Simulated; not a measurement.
BaS (rock salt, Fm-3m) at seven volumes, LDA in a plane-wave PAW code, scaled uniformly. One row is withheld.

```json
[
 {"V (Å³/atom)": "28.054", "P (GPa)": "5.93", "gap on the k-mesh (eV)": "1.69"},
 {"V (Å³/atom)": "28.979", "P (GPa)": "3.62", "gap on the k-mesh (eV)": "1.79"},
 {"V (Å³/atom)": "29.904", "P (GPa)": "?", "gap on the k-mesh (eV)": "?"},
 {"V (Å³/atom)": "30.829", "P (GPa)": "0.00", "gap on the k-mesh (eV)": "1.91"},
 {"V (Å³/atom)": "31.754", "P (GPa)": "-1.40", "gap on the k-mesh (eV)": "1.97"},
 {"V (Å³/atom)": "32.679", "P (GPa)": "-2.60", "gap on the k-mesh (eV)": "2.01"},
 {"V (Å³/atom)": "33.604", "P (GPa)": "-3.61", "gap on the k-mesh (eV)": "2.05"}
]
```

Fit the shown pressures and predict the withheld one.

P = (3/2)B₀(x^(7/2) − x^(5/2))[1 + (3/4)(B′ − 4)(x − 1)] with x = (V₀/V)^(2/3). Least squares on the six rows gives V₀ = 30.831 Å³/atom, B₀ = 50.8 GPa, B′ = 4.48. At V = 29.904, x = 1.0206 and P = 1.66 GPa. The run itself gave 1.66 GPa.

Do the same for the gap.

A parabola in y = ln(V/V₀) gives E_g = 1.92 + (1.9)y + (-4)y² eV; at y = -0.0305 the fit, before its coefficients are rounded, gives 1.85 eV. The run gave 1.86 eV.

Symmetry was held in the LDA relaxation; phonons on a q-mesh show no instability. Scalar-relativistic: spin–orbit coupling is off unless named, which matters more the heavier the elements.

Potentials: the later of the program's two PAW sets.
